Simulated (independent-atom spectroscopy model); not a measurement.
Calculated thin-foil intensities (RBEB ionisation, xraylib yields and rates) for an ideal detector. Only a fixed set of main lines is modelled (Kα, Kβ; from Sc Lℓ, Lη, Lα, Lβ1-4,6,15, Lγ1-3; from Gd Mα and Mβ, which are rough), and Siegbahn partners within 80 eV are merged at their weighted mean. Lines under 0.5 % are left out. Conditions: 80 keV beam, spectrum up to 40 keV.

Q: Which composition gives this spectrum?

| energy (keV) | relative intensity |
| --- | --- |
| 2.050 | 100.0 |
| 2.127 | 46.5 |
| 2.905 | 2.3 |
| 3.112 | 0.71 |
| 3.286 | 62.5 |
| 3.487 | 24.4 |
| 3.559 | 6.3 |
| 3.714 | 6.9 |
| 3.922 | 2.7 |
| 4.160 | 1.2 |
| 8.266 | 2.6 |
| 9.362 | 5.3 |
| 9.443 | 46.4 |
| 10.840 | 0.62 |
| 10.854 | 2.3 |
| 11.071 | 18.4 |
| 11.235 | 2.8 |
| 11.248 | 9.5 |
| 12.942 | 3.6 |
| 13.273 | 0.59 |
| 13.361 | 0.74 |
| 24.002 | 3.9 |
| 24.210 | 7.4 |
| 27.263 | 2.1 |

In this model the signal per atom, relative to the largest, is 1.00 for the peak at 2.050, 0.625 for the peak at 3.286.

A. InPt₃
B. InPt
C. In₉Pt₁₃
D. InPt₂

A: B. Assignments: 2.050 Pt Mα1,2, 2.127 Pt Mβ, 2.905 In Lℓ, 3.112 In Lη, 3.286 In Lα1,2, 3.487 In Lβ1, 3.559 In Lβ3,4, 3.714 In Lβ2,15, 3.922 In Lγ1, 4.160 In Lγ2,3, 8.266 Pt Lℓ, 9.362 Pt Lα2, 9.443 Pt Lα1, 10.840 Pt Lβ6, 10.854 Pt Lβ4, 11.071 Pt Lβ1, 11.235 Pt Lβ3, 11.248 Pt Lβ2,15, 12.942 Pt Lγ1, 13.273 Pt Lγ2, 13.361 Pt Lγ3, 24.002 In Kα2, 24.210 In Kα1, 27.263 In Kβ1,3. Intensity over signal per atom gives Pt 100.0/1.00 ≈ 100, In 62.5/0.625 ≈ 100, in the ratio 1 : 1.
